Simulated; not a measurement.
The cell is the one relaxed in the Materials Project (mp-931), not relaxed further here; entries there can be hypothetical.

Input and log of a run on ThP: DFT, PBEsol, all-electron LAPW, scalar-relativistic.

```yaml
crystal:
  lattice:
    - [0.0, 2.9337153651, 2.9337153651]
    - [2.9337153651, 0.0, 2.9337153651]
    - [2.9337153651, 2.9337153651, 0.0]
  atoms:
    - { symbol: Th, position: [0.5, 0.5, 0.5] }
    - { symbol: P, position: [0.0, 0.0, 0.0] }
kpoints:
  mp_grid: { grid: [11, 11, 11] }
  band_path:
    path:
      - [0.0, 0.0, 0.0]
      - [0.5, 0.0, 0.5]
      - [0.625, 0.25, 0.625]
      - [0.375, 0.375, 0.75]
      - [0.0, 0.0, 0.0]
      - [0.5, 0.5, 0.5]
      - [0.5, 0.25, 0.75]
      - [0.5, 0.0, 0.5]
    npoints: 8
scf:
  occupations: { method: fermi_dirac, width: 0.08 }
hamiltonian:
  xc: pbesol
  pseudopotentials: { kind: all_electron, lapw: { basis_error: 0.0005 } }
output:
  forces: true
  stress: true
  eigenvalues: true
  populations: true
  dos: { projected: true, de: 0.2, e_range: [-14, 8] }
```

What the program printed:

```
Th: projections on atomic orbitals take those of the free atom 1s2 2s2 2p6 3s2 3p6 3d10 4s2 4p6 4d10 4f14 5s2 5p6 5d10 5f0 6s2 6p6 6d2 7s2, of charge +0.00 (hamiltonian.pseudopotentials.projection_atoms)
P: projections on atomic orbitals take those of the free atom 1s2 2s2 2p6 3s2 3p3, of charge +0.00 (hamiltonian.pseudopotentials.projection_atoms)
LAPW: plane waves up to 6.779 Å⁻¹, error target 5.0e-4 eV per atom; small_component_spin mean_spin; P in spheres of 1.312 Å, 13 of its electrons in bands, Dirac shells []; Th in spheres of 1.622 Å, 30 of its electrons in bands, Dirac shells []
Engine: dft
Pseudopotentials: kind: all_electron
Pseudopotential: Th, LAPW, valence charge 30, Koelling and Harmon's equation, gaussian nucleus
Pseudopotential: P, LAPW, valence charge 13, Koelling and Harmon's equation, gaussian nucleus
Functional definition: PBEsol
  exchange = pbesol_x
  correlation = pbesol_c
Crystal: 2 atoms, lattice volume = 50.499 Å³
Basis set: ecut = 175.0784621437898 eV, 283 PW (Γ), exchange–correlation at level 2
Bands: 26, of which v1, the nominal top of the filled ones, is band 22 counted from 1 (21 counted from 0)
Symmetry: 48 space group operations
Space group: Fm-3m (ITA 225), of the structure as read, at distance tolerance 3.7e-5 Å
k-points: 56 of 1331
Non-local potential: Th, projectors of the file, none
Non-local potential: P, projectors of the file, none
Initial density: superposition of atomic densities (chi_scale 0.1, normalization cell, long waves kept (reshape's long-wave potential 0.00 eV rms))
Initial wavefunctions: plane waves of lowest kinetic energy (no species holds an atomic orbital)
Functional: x = pbesol(κ = 0.804, μ = 0.12345679012345678), c = pbesol(β = 0.046)
iter 1 solved again at ethr=1.98e-3 eV; its pass at ethr=1.00e-1 eV (dr2=8.53e-1 eV) is discarded
SCF iter   1: F=—  HF=-728421.993653 eV  |F-HF|=—  |Δ(HF+E_count)|=         —  Δρ=2.80e-2  dr2=8.53e-1  ethr=1.98e-3  ⟨swp⟩=2.0  Hψ=9523  notcnv=0
preconditioner: auto → Kerker (q_TF=auto, 2.656 Å⁻¹)  [metal: Δε(μ)=0.062 eV  Ē_g=11.354 eV  σ=0.080 eV  W_gap=0.19  n_scr=14 (ndim 8)  ℏωp=20.2 eV  f_vac=0.000  D(μ)=1.21/eV (n_scr^D=8)]
SCF iter   2: F=—  HF=-728421.830795 eV  |F-HF|=—  |Δ(HF+E_count)|=   1.63e-1  Δρ=1.79e-2  dr2=3.61e-1  ethr=1.98e-3  ⟨swp⟩=2.0  Hψ=4696  notcnv=0
SCF iter   3: F=—  HF=-728421.763963 eV  |F-HF|=—  |Δ(HF+E_count)|=   6.68e-2  Δρ=7.04e-3  dr2=5.82e-2  ethr=8.41e-4  ⟨swp⟩=2.0  Hψ=4418  notcnv=0
iter 4 solved again at ethr=1.61e-6 eV; its pass at ethr=1.35e-4 eV (dr2=6.90e-4 eV) is discarded
SCF iter   4: F=—  HF=-728421.759266 eV  |F-HF|=—  |Δ(HF+E_count)|=         —  Δρ=1.05e-3  dr2=6.83e-4  ethr=1.61e-6  ⟨swp⟩=2.3  Hψ=7653  notcnv=0
the basis was enlarged: its passes take 68.4 KiB over the memory plan, 1 of 1 planned eigensolver slots
SCF iter   5: F=—  HF=-728421.757549 eV  |F-HF|=—  |Δ(HF+E_count)|=   1.72e-3  Δρ=6.49e-4  dr2=1.73e-4  ethr=1.59e-6  ⟨swp⟩=2.9  Hψ=4665  notcnv=0
SCF iter   6: F=—  HF=-728421.757498 eV  |F-HF|=—  |Δ(HF+E_count)|=   5.03e-5  Δρ=3.28e-4  dr2=1.02e-4  ethr=4.02e-7  ⟨swp⟩=3.0  Hψ=4771  notcnv=0
SCF iter   7: F=—  HF=-728421.757487 eV  |F-HF|=—  |Δ(HF+E_count)|=   1.14e-5  Δρ=1.27e-4  dr2=1.40e-5  ethr=2.38e-7  ⟨swp⟩=2.1  Hψ=4581  notcnv=0
SCF iter   8: F=—  HF=-728421.757485 eV  |F-HF|=—  |Δ(HF+E_count)|=   2.37e-6  Δρ=4.67e-5  dr2=2.16e-6  ethr=3.25e-8  ⟨swp⟩=2.0  Hψ=4571  notcnv=0
SCF iter   9: F=—  HF=-728421.757484 eV  |F-HF|=—  |Δ(HF+E_count)|=   1.23e-7  Δρ=2.08e-5  dr2=3.62e-7  ethr=5.01e-9  ⟨swp⟩=2.0  Hψ=4571  notcnv=0
SCF iter  10: F=-728421.757484 eV  HF=-728421.757484 eV  |F-HF|=5.90e-8  |Δ(HF+E_count)|=   1.33e-8  Δρ=6.33e-6  dr2=4.55e-8  ethr=8.42e-10  ⟨swp⟩=2.3  Hψ=4590  notcnv=0
SCF 1 converged in 10 iterations: F = -728421.757484 eV  dr2 = 4.55e-8
NSCF: frozen V_eff on 57 k-points
SCF converged after 10 iterations
Free energy (F): -728421.757484 eV
Harris-Foulkes:  -728421.757484 eV  (|F-HF|=5.90e-8)
Internal energy: -728421.731107 eV  (E = F + TS)
E sigma→0 (E₀):  -728421.744296 eV
Entropy (-TS):   -0.026377 eV (-13.189 meV/atom)
Fermi energy:    16.554516 eV
--- Per-component energies (eV) ---
  E_band       = -3045.133857
  E_kinetic    = 867902.720089
  E_xc         = -12875.412420
  E_electrostatic = -1583449.038776  (all electrons and nuclei)
  E_smearing   = -0.026377  (= −TS)
  E_closure    = 0.000000  (closes the sum)
  E_atoms      = -728405.040084  (free atoms, spherical and without spin; not in F)
  Σ components = -728421.757484   (vs F -728421.757484, Δ=0.00e0)
  Basis errors (estimates in eV, not in F): energy 2.6e-4 per atom: plane waves 2.4e-4 (1.4e-4 summed), levels above the bands 1.1e-11, relativity 1.2e-8, radial functions 2.3e-5, core shells 7.5e-8; eigenvalues (radial functions only) 8.9e-7; not estimated: angular momenta, meshes, grids; target (lapw.basis_error) 5.0e-4; muffin-tin radii P 1.312 Å, Th 1.622 Å
--- Forces (eV/Å), atoms counted from 1 ---
  atom   1  Th     0.00000000    -0.00000000    -0.00000000
  atom   2  P     -0.00000000     0.00000000    -0.00000000
  max |Σ_I F_I| component: 4.08e-30 eV/Å
--- Stress (GPa, compression-positive) ---
       -3.734927       0.000000       0.000000
        0.000000      -3.734927       0.000000
        0.000000       0.000000      -3.734927
  P = ⅓ Tr σ = -3.7349 GPa (-37.349 kbar)
--- Band table (eV; the first three rows and the last of 56) ---
  k-point 0: bands = ["-259.0523", "-166.7963", "-166.7963", "-166.7963", "-150.7992", "-101.5330", "-101.5330", "-101.5330", "-67.4398", "-67.4398", "-67.4398", "-67.4359", "-67.4359", "-23.0410", "-0.7047", "-0.7047", "-0.7047", "5.5788", "14.9392", "14.9392", "14.9392", "16.7242", "16.7242", "16.7242", "17.8004", "17.8317"]
  k-point 1: bands = ["-259.0523", "-166.7963", "-166.7963", "-166.7963", "-150.7992", "-101.5330", "-101.5330", "-101.5330", "-67.4398", "-67.4397", "-67.4397", "-67.4359", "-67.4359", "-23.0380", "-0.7982", "-0.7109", "-0.7109", "5.7454", "14.5252", "14.7033", "14.7033", "16.6443", "16.8423", "16.8423", "18.0419", "18.0419"]
  k-point 2: bands = ["-259.0523", "-166.7963", "-166.7963", "-166.7963", "-150.7992", "-101.5330", "-101.5330", "-101.5330", "-67.4397", "-67.4397", "-67.4397", "-67.4359", "-67.4359", "-23.0298", "-1.0319", "-0.7275", "-0.7275", "6.1878", "13.6559", "14.2185", "14.2185", "16.6016", "17.1467", "17.1467", "18.4150", "18.4150"]
  k-point 55: bands = ["-259.0523", "-166.7963", "-166.7963", "-166.7963", "-150.7992", "-101.5330", "-101.5330", "-101.5330", "-67.4397", "-67.4397", "-67.4397", "-67.4359", "-67.4359", "-22.9908", "-1.2485", "-1.2383", "-1.0272", "6.7728", "13.0138", "14.2204", "14.3447", "16.9041", "17.3916", "18.6018", "18.6519", "18.7773"]
--- Löwdin populations: 2 sites ---
  site symbol       q [e]
     0     Th     89.7394
     1      P     15.2085
  spilling = 0.000495 (of n_electrons = 105.000000)
```

A run of the calculation behind this (2 atoms in its input) needed 17 s (wall time) on one thread (processor not recorded). The program was a development build.
